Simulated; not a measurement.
AlRu:
```cif
data_AlRu
_chemical_formula_sum 'Ru1 Al1'
_space_group_name_H-M_alt 'Pm-3m'
_space_group_IT_number 221
_space_group_name_Hall '-P 4 2 3'
_cell_length_a 2.97620
_cell_length_b 2.97620
_cell_length_c 2.97620
_cell_angle_alpha 90.000
_cell_angle_beta 90.000
_cell_angle_gamma 90.000
loop_
_atom_site_label
_atom_site_type_symbol
_atom_site_symmetry_multiplicity
_atom_site_Wyckoff_symbol
_atom_site_fract_x
_atom_site_fract_y
_atom_site_fract_z
_atom_site_occupancy
Ru1 Ru 1 a 0.00000 0.00000 0.00000 1
Al1 Al 1 b 0.50000 0.50000 0.50000 1
```

Relaxed with PBEsol.

Decompose the optical modes at the zone centre into irreducible representations, and say which are infrared and Raman allowed.

Point group m-3m: Γ_opt = T1u. Infrared: T1u. Raman: none.

Assign frequencies (DFPT, DFT-PBEsol with PAW potentials).

T1u 321 cm⁻¹.

Symmetry was held in the PBEsol relaxation. No spin polarisation was allowed. As this level gives no gap, phonon frequencies hold no LO–TO term and depend on the k-mesh and smearing (Fermi–Dirac, 0.1 eV here).

Potentials: the earlier of the program's two PAW sets. The files were generated under PBE; for other functionals the program regenerates the frozen cores, and for LDA and PBEsol the local potential too.
